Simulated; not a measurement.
input.yaml

```yaml
crystal:
  lattice:
    - [0.0, 3.7124560878, 3.7124560878]
    - [3.7124560878, 0.0, 3.7124560878]
    - [3.7124560878, 3.7124560878, 0.0]
  atoms:
    - { symbol: Sn, position: [0.25, 0.25, 0.25] }
    - { symbol: Sn, position: [0.75, 0.75, 0.75] }
    - { symbol: Sn, position: [0.5, 0.5, 0.5] }
    - { symbol: Ge, position: [0.0, 0.0, 0.0] }
basis:
  ecutwfc: 420
kpoints:
  mp_grid: { grid: [10, 10, 10] }
  band_path:
    path:
      - [[0.0, 0.0, 0.0], [0.5, 0.0, 0.5], [0.625, 0.25, 0.625]]
      - [[0.375, 0.375, 0.75], [0.0, 0.0, 0.0], [0.5, 0.5, 0.5], [0.5, 0.25, 0.75], [0.5, 0.0, 0.5]]
    npoints: 14
hamiltonian:
  xc: pbe
scf:
  occupations: { method: gaussian, width: 0.1 }
  n_extra_bands: 10
output:
  forces: true
  stress: true
  eigenvalues: true
  populations: true
  dos: { projected: true, de: 0.02, nscf_kmesh: { grid: [15, 15, 15] } }
  bader: true
  write_density: true
  write_potential: true
  elf: true
  volumetric_format: npy
```

Command:
```bash
dft run input.yaml --threads 1 --pin off --max-ram 2560MiB --backend cpu --events-out ev --progress --plain --runs-dir out
```

The calculation used DFT PBE, scalar-relativistic, plane waves, PAW.

Part of what the program printed, abridged (final results; tables in files aren't shown):

```
SCF 1 converged in 6 iterations: F = -22366.938697 eV  dr2 = 9.22e-8
SCF converged after 6 iterations
Free energy (F): -22366.938697 eV
Harris-Foulkes:  -22366.938697 eV  (|F-HF|=6.57e-8)
Internal energy: -22366.921873 eV  (E = F + TS)
E sigma→0 (E₀):  -22366.930285 eV
Entropy (-TS):   -0.016824 eV (-4.206 meV/atom)
Fermi energy:    10.659800 eV
--- Per-component energies (eV) ---
  E_band       = -371.709912
  E_kinetic    = 666.900652
  E_local      = -4707.531903  (includes V_loc(G=0)·N_el)
  E_nonlocal   = 316.353812
  E_hartree    = 2534.714957
  E_xc         = -1223.489392
  E_vxc        = -352.438936  (∫ρ·V_xc dr)
  E_paw        = -14420.541744  (= ΣΔE_a)
  E_vpaw       = -1364.399966  (= ΣTr[D̂ρ^β])
  E_aug_tail   = 0.000285  (compensation charges beyond the density's cutoff)
  E_ewald      = -5533.328540
  E_smearing   = -0.016824  (= −TS)
--- Forces (eV/Å), atoms counted from 1 ---
  atom   1  Sn     0.00000000     0.00000000     0.00000000
  atom   2  Sn     0.00000000     0.00000000     0.00000000
  atom   3  Sn     0.00000000     0.00000000     0.00000000
  atom   4  Ge     0.00000000     0.00000000     0.00000000
--- Stress (GPa, compression-positive) ---
       -0.027058       0.000000       0.000000
        0.000000      -0.027058       0.000000
        0.000000       0.000000      -0.027058
  P = ⅓ Tr σ = -0.0271 GPa (-0.271 kbar)
--- Band table (eV; the first three rows and the last of 47) ---
  k-point 0: bands = ["-14.0866", "-14.0866", "-14.0866", "-14.0828", "-14.0828", "-10.9489", "-10.9489", "-10.9489", "-10.9460", "-10.9460", "-10.8732", "-10.8732", "-10.8732", "-10.8093", "-10.8093", "-10.7968", "-10.7968", "-10.7698", "-10.7698", "-10.7698", "-0.7677", "4.6418", "5.7568", "8.1044", "9.1076", "9.1076", "9.1076", "9.2035", "9.2035", "9.2035", "10.1711", "10.1711", "10.1711", "14.6230", "14.6230", "18.5670", "18.5670", "18.5670"]
  k-point 1: bands = ["-14.0866", "-14.0866", "-14.0866", "-14.0828", "-14.0828", "-10.9517", "-10.9517", "-10.9511", "-10.9428", "-10.9428", "-10.8709", "-10.8709", "-10.8665", "-10.8101", "-10.8101", "-10.7996", "-10.7996", "-10.7746", "-10.7687", "-10.7687", "-0.6845", "4.5137", "5.5528", "7.6489", "8.4093", "8.6525", "8.6525", "9.7957", "9.7957", "10.0007", "10.0007", "10.5153", "10.8357", "14.9658", "14.9658", "17.8226", "18.3714", "18.3714"]
  k-point 2: bands = ["-14.0866", "-14.0866", "-14.0866", "-14.0827", "-14.0827", "-10.9584", "-10.9584", "-10.9536", "-10.9336", "-10.9336", "-10.8652", "-10.8652", "-10.8526", "-10.8138", "-10.8138", "-10.8060", "-10.8060", "-10.7867", "-10.7660", "-10.7660", "-0.4351", "4.0282", "5.1291", "6.9210", "8.3169", "8.3169", "8.5311", "9.5200", "9.5200", "10.6481", "10.6481", "11.8930", "12.4212", "15.8534", "15.8534", "16.2899", "17.6850", "17.6850"]
  k-point 46: bands = ["-14.0866", "-14.0866", "-14.0865", "-14.0827", "-14.0825", "-10.9776", "-10.9658", "-10.9496", "-10.9106", "-10.8877", "-10.8700", "-10.8599", "-10.8446", "-10.8387", "-10.8262", "-10.8233", "-10.8133", "-10.7906", "-10.7700", "-10.7463", "2.0825", "2.6371", "2.8971", "3.1699", "7.8640", "8.1357", "9.4382", "9.7301", "13.1207", "13.3970", "13.7249", "14.1306", "14.6538", "15.0947", "15.2802", "15.5761", "18.9351", "19.5565"]
--- Löwdin populations: 4 sites ---
  site symbol q [e]
     0     Sn     13.8818
     1     Sn     13.8818
     2     Sn     13.9235
     3     Ge     14.1657
  spilling = 0.002627 (of n_electrons = 56.000000)
--- Bader charges: 4 sites ---
  site symbol charge [e]  shift [e]
     0     Sn      0.0846     0.0000
     1     Sn      0.0846     0.0000
     2     Sn      0.0221     0.0000
     3     Ge     -0.1912     0.0000
  estimated error of the sums over rays = 3.7e-4 e
```

The run converged.

It took 72 s on 1 thread of Intel(R) Xeon(R) Platinum 8259CL CPU @ 2.50GHz (Skylake/Cascade Lake) (shared host), peak memory 0.59 GiB.